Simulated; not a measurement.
NaCl:
```xyz
2
Lattice="0.0000 2.8010 2.8010 2.8010 0.0000 2.8010 2.8010 2.8010 0.0000" Properties=species:S:1:pos:R:3 pbc="T T T"
Na     0.0000     0.0000     0.0000
Cl     2.8010     2.8010     2.8010
```

This is the PBEsol-relaxed structure.

All from the unnamed program at the PBEsol level (PAW), unless another level is named. Predict the static dielectric constant ε0 (ions relaxed, cell fixed).

6.02.

And the Born charges (a third of the trace)?

Na +1.09, Cl -1.09 e.

And the electronic dielectric constant ε∞ (DFPT)?

2.57.

Space group Fm-3m (rock salt). The cell was relaxed with PBEsol under the symmetry of its start; phonons on a q-mesh show no instability.

Potentials: the later of the program's two PAW sets.
